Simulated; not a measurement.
The energy that a pulse needs to warm a small volume, and the thermal time constant, scale with heat capacity per volume.

The reference row is Si. A cube of 50 nm edge is warmed by 100 K from 300 K, with the heat capacity held at its 300 K value. All rows have a gap.

Methods, by column: C_V, highest phonon, zero-point energy, vibrational entropy: r²SCAN, harmonic phonons over the whole zone; volume per atom: r²SCAN, relaxed cell. The D4 dispersion term is added in values of the rows MgI2, CaI2 (CdI2 type).

Runs started from generated or typed cells of the structure named: diamond; Si. Whether these are the forms stable at ambient conditions was not checked: CaI2 (CdI2 type). Of the phases: diamond is metastable against graphite at zero pressure. Spin–orbit coupling is left out unless named.

| crystal | C_V at 300 K (J/(K·mol of atoms)) | V (Å³/atom) | highest phonon (cm⁻¹) | zero-point energy (meV/atom) | vibrational entropy at 300 K (J/(K·mol of atoms)) |
|---|---|---|---|---|---|
| diamond | 6.1 | 5.64 | 1345 | 183 | 2.3 |
| MgI2 (CdI2 type) | 24.1 | 34.91 | 289 | 22 | 44.1 |
| CaI2 (CdI2 type) | 24.3 | 41.07 | 226 | 19 | 47.7 |
| RuSi (P2₁3) | 21.4 | 13.02 | 480 | 50 | 22.5 |
| Si (diamond type), reference | 19.7 | 20.17 | 518 | 63 | 18.8 |
| KCl (rock salt) | 24.2 | 31.15 | 210 | 22 | 41.1 |

Definitions used: share of the Dulong–Petit value = C_V/24.94; C per volume = C_V/(0.6022 V); energy = C per volume × edge³ × ΔT, with 1 nm³ = 10⁻²¹ cm³.

### Question
Work out share of 3R, heat capacity per volume and energy for CaI2 (CdI2 type).

### Answer

1. share of 3R: 100 × 24.3/24.94 = 97 %
2. heat capacity per volume: 24.3/(0.6022 × 41.07) = 0.983 J/(K·cm³)
3. energy: 0.983 × 50³ × 100 × 10⁻⁶ = 12 fJ

### Question
Put the candidates in order of heat capacity per volume, lowest first.

### Answer
The same steps for every row:

```csv
crystal,share of 3R (%),C per volume (J/(K·cm³)),energy (fJ)
diamond,24,1.796,22
MgI2 (CdI2 type),97,1.146,14
CaI2 (CdI2 type),97,0.983,12
RuSi (P2₁3),86,2.729,34
"Si (diamond type), reference",79,1.622,20
KCl (rock salt),97,1.290,16
```

In order of heat capacity per volume, lowest first: CaI2 (CdI2 type) (0.983 ± 0.037), MgI2 (1.146 ± 0.043), KCl (1.290 ± 0.048), Si (1.622 ± 0.061), diamond (1.796 ± 0.067), RuSi (2.729 ± 0.10). The ± follows from allowances picked for this note (C_V 2 %, volume per atom 1 %, 3 % for the model), carried to first order and added in quadrature; ≈ joins neighbours closer than their two ± added in quadrature. On this figure 3 of 5 candidates do clearly better than the reference.

### Question
How does heat capacity per volume go with volume per atom in this set, and what is the usual reason?

### Answer
Heat capacity per volume falls with volume per atom in these rows (rank correlation −0.94 over 6 rows). The usual reason: near the classical limit every atom holds 3k_B, so the number of atoms per volume decides.

Constant-volume harmonic values; C_P is higher, by little in stiff crystals and by several percent in soft ones. Where several phases of a formula are at hand, those over 0.1 eV/atom above the lowest were not drawn (by r²SCAN where it compared them, else by the largest value; a layered or molecular lowest phase counts only with a dispersion term); other phases could lie lower still. Values belong to the structures named, which need not be the stable ones; other polymorphs differ. Rows were sampled with a lean to familiar crystals, related or not, whatever their agreement with measurement; tables with many equal figures were not kept. Limits of the draw: crystals with a gap; no unfamiliar magnets, and cubic perovskites only if shown or known to be stable. As a rule kept out of such tables: 4f compounds, open-shell compounds run without a Hubbard term, cells found unstable in the tests at hand, cells close to a higher symmetry, and runs set to a pressure or over 12 % in volume from the crystal's fullest run.
